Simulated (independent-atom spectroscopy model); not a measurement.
**X-ray reflectivity of Si₃N₄ / SiC**

Simulated: specular X-ray reflectivity by Parratt recursion with Névot-Croce roughness and Henke factors; no beam divergence or background; θ is the grazing angle of incidence, not 2θ. Photon energy 6930.3 eV; layers from the top.

```
layer  density (g/cm³)  thickness (nm)  roughness of its top (nm)
Si₃N₄                3            2.61                       0.38
  SiC             3.21       substrate                       0.24
```

```
θ (°)  log₁₀ R
  0.1    -0.01
 0.15    -0.01
  0.2    -0.02
 0.25    -0.03
  0.3    -0.11
 0.35    -0.97
  0.4    -1.38
 0.45    -1.69
  0.5    -1.95
 0.55    -2.17
  0.6    -2.36
 0.65    -2.54
  0.7    -2.70
 0.75    -2.85
  0.8    -2.99
 0.85    -3.12
  0.9    -3.24
 0.95    -3.35
    1    -3.45
 1.05    -3.55
  1.1    -3.65
 1.15    -3.73
  1.2    -3.81
 1.25    -3.89
  1.3    -3.97
 1.35    -4.03
  1.4    -4.10
 1.45    -4.17
  1.5    -4.23
 1.55    -4.29
  1.6    -4.35
 1.65    -4.41
  1.7    -4.46
 1.75    -4.52
  1.8    -4.58
 1.85    -4.64
  1.9    -4.70
 1.95    -4.76
    2    -4.82
 2.05    -4.88
  2.1    -4.95
 2.15    -5.01
  2.2    -5.08
 2.25    -5.15
  2.3    -5.22
 2.35    -5.29
  2.4    -5.36
 2.45    -5.43
  2.5    -5.50
 2.55    -5.58
```

The reflectivity stays below one half from 0.35° on. Away from its ends the grid shows no minima deeper than 0.02 in log₁₀ R, and log₁₀ R is -5.6 at 2.55°.
